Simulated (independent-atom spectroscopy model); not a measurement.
# X-ray reflectivity of NiO / Sn / Ta / Al₂O₃

Simulated: specular X-ray reflectivity by Parratt recursion with Névot-Croce roughness and Henke factors; no beam divergence or background; θ is the grazing angle of incidence, not 2θ. Photon energy 17479.3 eV; layers from the top.

| layer | density (g/cm³) | thickness (nm) | roughness of its top (nm) |
| --- | --- | --- | --- |
| NiO | 6.52 | 2.64 | 0.49 |
| Sn | 7.03 | 3.43 | 0.46 |
| Ta | 16.3 | 4.81 | 0.12 |
| Al₂O₃ | 3.95 | substrate | 0.96 |

(θ (°), log₁₀ R): (0.090, -0.02), (0.130, -0.03), (0.170, -0.10), (0.210, -0.33), (0.250, -0.91), (0.290, -1.12), (0.330, -1.19), (0.370, -1.51), (0.410, -2.10), (0.450, -2.89), (0.490, -3.29), (0.530, -3.81), (0.570, -3.79), (0.610, -3.19), (0.650, -3.01), (0.690, -3.06), (0.730, -3.27), (0.770, -3.61), (0.810, -4.04), (0.850, -4.36), (0.890, -4.28), (0.930, -4.08), (0.970, -3.99), (1.010, -4.00), (1.050, -4.11), (1.090, -4.29), (1.130, -4.52), (1.170, -4.71), (1.210, -4.75), (1.250, -4.70), (1.290, -4.66), (1.330, -4.67), (1.370, -4.73), (1.410, -4.83), (1.450, -4.94), (1.490, -5.04), (1.530, -5.10), (1.570, -5.13), (1.610, -5.14), (1.650, -5.17)

The reflectivity stays below one half from 0.21° on. Away from its ends the grid shows 3 minima deeper than 0.02 in log₁₀ R, and log₁₀ R is -5.2 at 1.65°.
